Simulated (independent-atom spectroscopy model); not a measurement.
X-ray reflectivity of Sc / Si

Simulated: specular X-ray reflectivity by Parratt recursion with Névot-Croce roughness and Henke factors; no beam divergence or background; θ is the grazing angle of incidence, not 2θ. Photon energy 6930.3 eV; layers from the top.

| layer | density (g/cm³) | thickness (nm) | roughness of its top (nm) |
| --- | --- | --- | --- |
| Sc | 2.86 | 5.25 | 0.79 |
| Si | 2.33 | substrate | 0.89 |

```
θ (°)  log₁₀ R
  0.1    -0.03
 0.15    -0.05
  0.2    -0.08
 0.25    -0.17
  0.3    -0.97
 0.35    -1.36
  0.4    -1.64
 0.45    -1.87
  0.5    -2.08
 0.55    -2.27
  0.6    -2.46
 0.65    -2.64
  0.7    -2.83
 0.75    -3.01
  0.8    -3.19
 0.85    -3.38
  0.9    -3.55
 0.95    -3.73
    1    -3.89
 1.05    -4.03
  1.1    -4.16
 1.15    -4.27
  1.2    -4.37
 1.25    -4.46
  1.3    -4.55
 1.35    -4.64
  1.4    -4.73
 1.45    -4.83
  1.5    -4.94
 1.55    -5.06
  1.6    -5.18
 1.65    -5.31
  1.7    -5.45
 1.75    -5.60
  1.8    -5.74
 1.85    -5.89
  1.9    -6.04
 1.95    -6.18
    2    -6.32
 2.05    -6.44
```

The reflectivity stays below one half from 0.3° on. Away from its ends the grid shows no minima deeper than 0.02 in log₁₀ R, and log₁₀ R is -6.4 at 2.05°.
